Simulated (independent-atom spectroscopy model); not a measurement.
Ion backscattering of Zn₃Ni

Material: Zn₃Ni, density 8.363 g/cm³ (from a DFT-relaxed cell). Calculated for a thin film: kinematic factor at the mean atomic weight, Rutherford cross section in the laboratory frame with L'Ecuyer screening, area = atoms × cross section. Energy loss, isotope splitting and nuclear resonances are left out, resolution is ideal, and atoms about as light as the ion give no peak.

Conditions: 0.2 MeV ¹H ions, scattering angle 170°.

```tsv
energy (keV)	assignment	relative intensity	kinematic factor	cross section (b/sr)
186.8	Ni	29.1	0.9341	25.2
188.1	Zn	100.0	0.9407	28.9
```
